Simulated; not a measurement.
LiSn (P2/m), relaxed with PBE (plane waves, PAW): a = 5.163 Å, b = 3.228 Å, c = 7.805 Å, α = 90.00°, β = 105.74°, γ = 90.00°.

| Item | Result |
|---|---|
| ΔH_f (eV/atom) | -0.33 |

**Question.** The same phase is relaxed and computed with r²SCAN in the same code. What are the cell and these values now?

**Answer.** a = 5.200 Å, b = 3.163 Å, c = 7.789 Å, α = γ = 90.00°, β = 105.13°.

- ΔH_f (eV/atom) = -0.32

Standing as an ambient phase not checked: LiSn, P2/m (Li on 2n, Li on 1e, Sn on 2m, Sn on 1a). All cells were relaxed under the symmetry of their starts (and spin orders); stability against distortions was not tested throughout. Spin–orbit coupling is left out wherever it is not named.

Potentials: the later of the program's two PAW sets.

The program is a plane-wave DFT code.

Formation energies count from the lowest solids of the elements computed at the same level, not from gases.
